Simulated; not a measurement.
Input file for the program:

Input:
```yaml
crystal:
  lattice:
    - [-2.7863011584, 2.7863011584, 2.7863011584]
    - [2.7863011584, -2.7863011584, 2.7863011584]
    - [2.7863011584, 2.7863011584, -2.7863011584]
  atoms:
    - { symbol: Rb, position: [0.0, 0.0, 0.0] }
kpoints:
  mp_grid: { grid: [22, 22, 22] }
hamiltonian:
  xc: pbesol
  pseudopotentials: { paw: { folder: ./paw }, kind: paw }
scf:
  occupations: { method: fermi_dirac, width: 0.1 }
elastic: { mode: relaxed_ion, stencil: two_point, amplitude: 0.005, f_tol: 0.0005 }
```

Output (shortened):

```
Pseudopotential: Rb, paw, valence charge 9
Functional definition: PBEsol
Crystal: 1 atoms, lattice volume = 86.526 Å³
Basis set: ecut = 420 eV, 1721 PW (Γ), exchange–correlation on 72×72×72 points (8 copies of the dense FFT grid, shifted against one another)
Bands: 9, of which v1, the nominal top of the filled ones, is band 5 counted from 1 (4 counted from 0)
Symmetry: 48 space group operations
Space group: Im-3m (ITA 229), of the structure as read, at distance tolerance 4.4e-5 Å
k-points: 328 of 10648
SCF iter   1: F=—  HF=-3217.028083 eV  |F-HF|=—  |Δ(HF+E_count)|=         —  Δρ=2.69e-3  dr2=1.96e-2  ethr=3.10e-3  ⟨swp⟩=6.3  Hψ=22301  notcnv=0
preconditioner: auto → Kerker (q_TF=auto, 1.871 Å⁻¹)
SCF iter   2: F=—  HF=-3217.025466 eV  |F-HF|=—  |Δ(HF+E_count)|=   2.62e-3  Δρ=1.74e-3  dr2=9.16e-3  ethr=2.18e-4  ⟨swp⟩=1.3  Hψ=5692  notcnv=0
SCF iter   3: F=—  HF=-3217.023499 eV  |F-HF|=—  |Δ(HF+E_count)|=   1.97e-3  Δρ=6.49e-4  dr2=6.78e-4  ethr=1.02e-4  ⟨swp⟩=2.4  Hψ=4064  notcnv=0
SCF iter   4: F=—  HF=-3217.023624 eV  |F-HF|=—  |Δ(HF+E_count)|=   1.25e-4  Δρ=1.29e-4  dr2=8.03e-6  ethr=7.54e-6  ⟨swp⟩=2.0  Hψ=4438  notcnv=0
SCF iter   5: F=—  HF=-3217.023629 eV  |F-HF|=—  |Δ(HF+E_count)|=   5.63e-6  Δρ=3.18e-5  dr2=1.36e-6  ethr=8.92e-8  ⟨swp⟩=1.7  Hψ=3285  notcnv=0
SCF iter   6: F=—  HF=-3217.023630 eV  |F-HF|=—  |Δ(HF+E_count)|=   4.27e-7  Δρ=7.12e-6  dr2=6.71e-8  ethr=1.51e-8  ⟨swp⟩=2.5  Hψ=4416  notcnv=0
SCF iter   7: F=—  HF=-3217.023630 eV  |F-HF|=—  |Δ(HF+E_count)|=   9.87e-8  Δρ=1.11e-6  dr2=1.30e-9  ethr=7.46e-10  ⟨swp⟩=2.0  Hψ=3645  notcnv=0
SCF iter   8: F=—  HF=-3217.023630 eV  |F-HF|=—  |Δ(HF+E_count)|=   2.85e-9  Δρ=1.91e-7  dr2=3.75e-11  ethr=1.45e-11  ⟨swp⟩=2.3  Hψ=4353  notcnv=0
SCF iter  10: F=-3217.023630 eV  HF=-3217.023630 eV  |F-HF|=9.09e-13  |Δ(HF+E_count)|=  1.36e-12  Δρ=2.57e-9  dr2=4.84e-15  ethr=1.00e-12  ⟨swp⟩=5.0  Hψ=10120  notcnv=0
SCF 1 converged in 10 iterations: F = -3217.023630 eV  dr2 = 4.84e-15
Crystal: 1 atoms, lattice volume = 86.093 Å³
Basis set: ecut = 420 eV, 1705 PW (Γ), exchange–correlation on 72×72×72 points (8 copies of the dense FFT grid, shifted against one another)
Symmetry: 16 space group operations
k-points: 834 of 10648
iter 1 solved again at ethr=5.14e-7 eV; its pass at ethr=3.10e-3 eV (dr2=4.62e-5 eV) is discarded
SCF iter   1: F=—  HF=-3217.023612 eV  |F-HF|=—  |Δ(HF+E_count)|=         —  Δρ=1.85e-5  dr2=7.03e-7  ethr=5.14e-7  ⟨swp⟩=3.0  Hψ=68111  notcnv=0
preconditioner: auto → Kerker (q_TF=auto, 1.873 Å⁻¹)
SCF iter   2: F=—  HF=-3217.023613 eV  |F-HF|=—  |Δ(HF+E_count)|=   5.56e-7  Δρ=1.22e-5  dr2=3.51e-7  ethr=7.81e-9  ⟨swp⟩=1.7  Hψ=8367  notcnv=0
SCF iter   3: F=—  HF=-3217.023613 eV  |F-HF|=—  |Δ(HF+E_count)|=   1.20e-7  Δρ=3.87e-6  dr2=2.32e-8  ethr=3.90e-9  ⟨swp⟩=2.5  Hψ=11023  notcnv=0
SCF iter   4: F=—  HF=-3217.023613 eV  |F-HF|=—  |Δ(HF+E_count)|=   1.61e-9  Δρ=1.07e-6  dr2=9.75e-10  ethr=2.58e-10  ⟨swp⟩=1.8  Hψ=10101  notcnv=0
SCF iter   5: F=—  HF=-3217.023613 eV  |F-HF|=—  |Δ(HF+E_count)|=  5.10e-10  Δρ=2.94e-7  dr2=1.97e-10  ethr=1.08e-11  ⟨swp⟩=1.9  Hψ=9030  notcnv=0
SCF iter   6: F=—  HF=-3217.023613 eV  |F-HF|=—  |Δ(HF+E_count)|=  7.73e-11  Δρ=9.56e-8  dr2=1.94e-11  ethr=2.19e-12  ⟨swp⟩=1.6  Hψ=7970  notcnv=0
SCF iter   7: F=—  HF=-3217.023613 eV  |F-HF|=—  |Δ(HF+E_count)|=  9.55e-12  Δρ=2.19e-8  dr2=7.19e-13  ethr=2.15e-13 (applied; sched 1.00e-12)  ⟨swp⟩=2.6  Hψ=10619  notcnv=0
SCF iter   8: F=-3217.023613 eV  HF=-3217.023613 eV  |F-HF|=9.09e-13  |Δ(HF+E_count)|=  1.36e-12  Δρ=4.98e-9  dr2=3.61e-14  ethr=1.00e-12  ⟨swp⟩=5.0  Hψ=25547  notcnv=0
SCF 2 converged in 8 iterations: F = -3217.023613 eV  dr2 = 3.61e-14
Crystal: 1 atoms, lattice volume = 86.958 Å³
iter 1 solved again at ethr=1.51e-11 eV; its pass at ethr=3.10e-3 eV (dr2=1.36e-9 eV) is discarded
SCF iter   1: F=—  HF=-3217.023604 eV  |F-HF|=—  |Δ(HF+E_count)|=         —  Δρ=4.38e-6  dr2=6.20e-10  ethr=1.51e-11  ⟨swp⟩=3.5  Hψ=70693  notcnv=0
preconditioner: auto → Kerker (q_TF=auto, 1.869 Å⁻¹)
SCF iter   2: F=—  HF=-3217.023604 eV  |F-HF|=—  |Δ(HF+E_count)|=   3.38e-7  Δρ=2.21e-6  dr2=2.05e-10  ethr=6.89e-12  ⟨swp⟩=1.6  Hψ=8105  notcnv=0
SCF iter   3: F=—  HF=-3217.023604 eV  |F-HF|=—  |Δ(HF+E_count)|=   1.47e-7  Δρ=1.08e-7  dr2=1.14e-11  ethr=2.28e-12  ⟨swp⟩=2.6  Hψ=10852  notcnv=0
SCF iter   4: F=—  HF=-3217.023604 eV  |F-HF|=—  |Δ(HF+E_count)|=  1.90e-10  Δρ=2.73e-8  dr2=7.53e-13  ethr=1.27e-13 (applied; sched 1.00e-12)  ⟨swp⟩=2.5  Hψ=10520  notcnv=0
SCF iter   5: F=-3217.023604 eV  HF=-3217.023604 eV  |F-HF|=2.27e-12  |Δ(HF+E_count)|=  8.64e-12  Δρ=7.69e-9  dr2=9.07e-14  ethr=1.00e-12  ⟨swp⟩=4.9  Hψ=24586  notcnv=0
SCF 3 converged in 5 iterations: F = -3217.023604 eV  dr2 = 9.07e-14
Crystal: 1 atoms, lattice volume = 86.525 Å³
Symmetry: 8 space group operations
k-points: 1530 of 10648
iter 1 solved again at ethr=3.73e-7 eV; its pass at ethr=3.10e-3 eV (dr2=3.36e-5 eV) is discarded
SCF iter   1: F=—  HF=-3217.023616 eV  |F-HF|=—  |Δ(HF+E_count)|=         —  Δρ=7.85e-6  dr2=1.03e-7  ethr=3.73e-7  ⟨swp⟩=3.0  Hψ=124538  notcnv=0
preconditioner: auto → Kerker (q_TF=auto, 1.871 Å⁻¹)
SCF iter   2: F=—  HF=-3217.023616 eV  |F-HF|=—  |Δ(HF+E_count)|=   5.04e-7  Δρ=5.78e-6  dr2=6.78e-8  ethr=1.14e-9  ⟨swp⟩=2.3  Hψ=20824  notcnv=0
SCF iter   3: F=—  HF=-3217.023616 eV  |F-HF|=—  |Δ(HF+E_count)|=   4.53e-8  Δρ=3.03e-6  dr2=3.25e-9  ethr=7.54e-10  ⟨swp⟩=2.5  Hψ=20778  notcnv=0
SCF iter   4: F=—  HF=-3217.023616 eV  |F-HF|=—  |Δ(HF+E_count)|=   7.82e-9  Δρ=1.41e-6  dr2=8.96e-10  ethr=3.61e-11  ⟨swp⟩=1.6  Hψ=14765  notcnv=0
SCF iter   5: F=—  HF=-3217.023616 eV  |F-HF|=—  |Δ(HF+E_count)|=   1.10e-9  Δρ=1.41e-7  dr2=7.44e-12  ethr=9.96e-12  ⟨swp⟩=2.6  Hψ=20002  notcnv=0
SCF iter   6: F=—  HF=-3217.023616 eV  |F-HF|=—  |Δ(HF+E_count)|=  5.91e-12  Δρ=2.87e-8  dr2=2.57e-13  ethr=8.27e-14 (applied; sched 1.00e-12)  ⟨swp⟩=2.4  Hψ=20822  notcnv=0
SCF iter   7: F=-3217.023616 eV  HF=-3217.023616 eV  |F-HF|=1.36e-12  |Δ(HF+E_count)|=  9.09e-13  Δρ=5.94e-9  dr2=1.19e-14  ethr=1.00e-12  ⟨swp⟩=5.0  Hψ=45338  notcnv=0
SCF 4 converged in 7 iterations: F = -3217.023616 eV  dr2 = 1.19e-14
Crystal: 1 atoms, lattice volume = 86.525 Å³
iter 1 solved again at ethr=2.66e-12 eV; its pass at ethr=3.10e-3 eV (dr2=2.40e-10 eV) is discarded
SCF iter   1: F=—  HF=-3217.023616 eV  |F-HF|=—  |Δ(HF+E_count)|=         —  Δρ=2.53e-6  dr2=2.38e-10  ethr=2.66e-12  ⟨swp⟩=3.9  Hψ=131208  notcnv=0
preconditioner: auto → Kerker (q_TF=auto, 1.871 Å⁻¹)
SCF iter   2: F=—  HF=-3217.023616 eV  |F-HF|=—  |Δ(HF+E_count)|=   9.40e-9  Δρ=1.28e-6  dr2=9.55e-11  ethr=2.64e-12  ⟨swp⟩=1.6  Hψ=14718  notcnv=0
SCF iter   3: F=—  HF=-3217.023616 eV  |F-HF|=—  |Δ(HF+E_count)|=   3.63e-8  Δρ=1.18e-7  dr2=1.06e-11  ethr=1.06e-12  ⟨swp⟩=2.6  Hψ=19379  notcnv=0
SCF iter   4: F=—  HF=-3217.023616 eV  |F-HF|=—  |Δ(HF+E_count)|=  2.31e-10  Δρ=1.42e-8  dr2=3.49e-13  ethr=1.18e-13 (applied; sched 1.00e-12)  ⟨swp⟩=1.6  Hψ=15074  notcnv=0
SCF iter   5: F=-3217.023616 eV  HF=-3217.023616 eV  |F-HF|=1.82e-12  |Δ(HF+E_count)|=  9.09e-13  Δρ=5.33e-9  dr2=3.53e-14  ethr=1.00e-12  ⟨swp⟩=5.0  Hψ=46211  notcnv=0
SCF 5 converged in 5 iterations: F = -3217.023616 eV  dr2 = 3.53e-14
SCF converged after 10 iterations
Free energy (F): -3217.023630 eV
Harris-Foulkes:  -3217.023630 eV  (|F-HF|=9.09e-13)
Internal energy: -3216.994130 eV  (E = F + TS)
E sigma→0 (E₀):  -3217.008880 eV
Entropy (-TS):   -0.029500 eV (-29.500 meV/atom)
Fermi energy:    2.100048 eV
--- Per-component energies (eV) ---
  E_band       = -116.939125
  E_kinetic    = 179.153908
  E_local      = -702.616793  (includes V_loc(G=0)·N_el)
  E_nonlocal   = 189.585800
  E_hartree    = 192.488183
  E_xc         = -121.312107
  E_vxc        = -126.650333  (∫ρ·V_xc dr)
  E_paw        = -2573.562626  (= ΣΔE_a)
  E_vpaw       = -41.388053  (= ΣTr[D̂ρ^β])
  E_aug_tail   = -0.000019  (compensation charges beyond the density's cutoff)
  E_ewald      = -380.854146
  E_core_change = 0.123671  (= ΣΔE_core)
  E_smearing   = -0.029500  (= −TS)
  E_closure    = 0.000000  (closes the sum)
  Σ components = -3217.023630   (vs F -3217.023630, Δ=0.00e0)
  [band-id]    e_kinetic+e_local+e_nonlocal+2·e_hartree+e_vxc+e_vpaw+e_augmentation_tail = -116.939124   (vs E_band -116.939125, Δ=3.94e-7)
--- Forces (eV/Å), atoms counted from 1 ---
  atom   1  Rb     0.00000000     0.00000000     0.00000000
  max |Σ_I F_I| component: 0.0 eV/Å
--- Stress (GPa, compression-positive) ---
       -0.001723       0.000000       0.000000
        0.000000      -0.001723       0.000000
        0.000000       0.000000      -0.001723
  P = ⅓ Tr σ = -0.0017 GPa (-0.017 kbar)
--- Band table (eV; the first three rows and the last of 328) ---
  k-point 0: bands = ["-26.7237", "-10.7624", "-10.7624", "-10.7624", "0.0603", "5.8311", "5.8311", "5.8311", "6.8130"]
  k-point 1: bands = ["-26.7236", "-10.7648", "-10.7632", "-10.7624", "0.0860", "5.7929", "5.7975", "5.8550", "6.7381"]
  k-point 2: bands = ["-26.7233", "-10.7718", "-10.7654", "-10.7624", "0.1626", "5.6739", "5.6890", "5.9265", "6.6050"]
  k-point 327: bands = ["-26.7141", "-10.8443", "-10.8443", "-10.8443", "3.3345", "3.3345", "5.4734", "5.4734", "5.4734"]
--- Elastic constants: 2 strain directions × 2 members + reference (group order 48) ---
  dense FFT box of the reference and of every strained cell: 36×36×36
  strains applied: 11, 23; error gains: componentwise 1.00 (the most a stress slope's error grows in a printed constant), spectral 1.73 (1 for all six strains …
  C = ∂σ_k/∂η_j (tension-positive GPa; Voigt order 11 22 33 23 13 12):
         3.209      2.740      2.740      0.000      0.000      0.000
         2.740      3.209      2.740      0.000      0.000      0.000
         2.740      2.740      3.209      0.000      0.000      0.000
         0.000      0.000      0.000      2.127      0.000      0.000
         0.000      0.000      0.000      0.000      2.127      0.000
         0.000      0.000      0.000      0.000      0.000      2.127
  reference stress σ⁰ (GPa):      0.002      0.002      0.002      0.000      0.000      0.000
  C* (energy form; C + prestress term) asymmetry max|C*_kj − C*_jk| = 1.332e-15 GPa — a small one proves nothing (zero by symmetry where the batch's group is …
  moduli (Voigt/Reuss/Hill, GPa): K = 2.90/2.90/2.90   G = 1.37/0.50/0.94   E = 2.54   ν = 0.354
  mechanically stable: yes (min eigenvalue of sym C = 0.47 GPa)
  where every solve meets its electron count the energy-path curvature estimates C_jj along a normal strain and C_jj − ¼(σ⁰_aa + σ⁰_bb) along a shear (ab), of …
  strain η (Voigt 11):  stress-route row diagonal C_11 = 3.21 GPa, energy-path curvature d²(F+E_count+ΔE)/dδ²/Ω₀ = 3.21 GPa
         δ    σ_11 (GPa)             F (eV)   n_scf  n_hpsi   n_pw
    -5.000e-3      -0.0146       -3217.0236126       8  162448   1705   relax 0 steps, max|allowed force component| 0.00e0 eV/Å
     5.000e-3       0.0175       -3217.0236038       5  136434   1723   relax 0 steps, max|allowed force component| 0.00e0 eV/Å
  strain η (Voigt 23):  stress-route row diagonal C_44 = 2.13 GPa, energy-path curvature d²(F+E_count+ΔE)/dδ²/Ω₀ = 2.13 GPa
         δ    σ_23 (GPa)             F (eV)   n_scf  n_hpsi   n_pw
    -5.000e-3      -0.0106       -3217.0236155       7  288479   1721   relax 0 steps, max|allowed force component| 0.00e0 eV/Å
     5.000e-3       0.0106       -3217.0236155       5  248012   1721   relax 0 steps, max|allowed force component| 0.00e0 eV/Å
```

Cost: roughly 6 core-minutes on shared cores.

The PBEsol relaxation kept the symmetry of its start. As this level gives no gap, shear constants depend on the k-mesh and smearing (Fermi–Dirac, 0.1 eV here). Scalar-relativistic: spin–orbit coupling is off unless named, which matters more the heavier the elements.

Potentials: the earlier of the program's two PAW sets. The files were generated under PBE; for other functionals the program regenerates the frozen cores, and for LDA and PBEsol the local potential too.

The program is a plane-wave DFT code.
